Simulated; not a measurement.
ScSiO:
```cif
data_O2Sc2Si2
_chemical_formula_sum 'Sc2 Si2 O2'
_space_group_name_H-M_alt 'P4/nmm :1'
_space_group_IT_number 129
_space_group_name_Hall 'P 4ab 2ab -1ab'
_cell_length_a 3.23192
_cell_length_b 3.23192
_cell_length_c 7.44911
_cell_angle_alpha 90.000
_cell_angle_beta 90.000
_cell_angle_gamma 90.000
loop_
_space_group_symop_operation_xyz
  'x, y, z'
  '-y+1/2, x+1/2, z'
  '-x, -y, z'
  'y+1/2, -x+1/2, z'
  'x+1/2, -y+1/2, -z'
  '-y, -x, -z'
  '-x+1/2, y+1/2, -z'
  'y, x, -z'
  '-x+1/2, -y+1/2, -z'
  'y, -x, -z'
  'x+1/2, y+1/2, -z'
  '-y, x, -z'
  '-x, y, z'
  'y+1/2, x+1/2, z'
  'x, -y, z'
  '-y+1/2, -x+1/2, z'
loop_
_atom_site_label
_atom_site_type_symbol
_atom_site_symmetry_multiplicity
_atom_site_Wyckoff_symbol
_atom_site_fract_x
_atom_site_fract_y
_atom_site_fract_z
_atom_site_occupancy
Sc1 Sc 2 c 0.50000 0.00000 0.33367 1
Si1 Si 2 a 0.00000 0.00000 0.00000 1
O1 O 2 c 0.00000 0.50000 0.38806 1
```

Relaxed with PBEsol.

Question: Decompose the optical modes at the zone centre into irreducible representations, and say which are infrared and Raman allowed.

Answer: Point group 4/mmm: Γ_opt = 2A1g + 2A2u + B1g + 3Eg + 2Eu. Infrared: A2u, Eu. Raman: A1g, B1g, Eg.

Question: Assign frequencies (DFPT, PBEsol (plane waves, PAW)).

Answer: B1g 25i, Eu 132, Eg 146, Eu 191, A2u 248, A1g 321, Eg 328, A2u 463, A1g 484, Eg 550 cm⁻¹.

Subscripts of B labels follow the axes of the standard setting.

The start of the workflow was typed in or built on a structure type; neither database checked (COD, Materials Project) lists it. Its standing as an ambient phase is unchecked. The PBEsol relaxation kept the symmetry of its start; phonons show weakly imaginary modes. The run is not spin-polarised. As this level gives no gap, phonon frequencies hold no LO–TO term and depend on the k-mesh and smearing (Fermi–Dirac, 0.1 eV here).

Potentials: the earlier of the program's two PAW sets. The files were generated under PBE; for other functionals the program regenerates the frozen cores, and for LDA and PBEsol the local potential too.
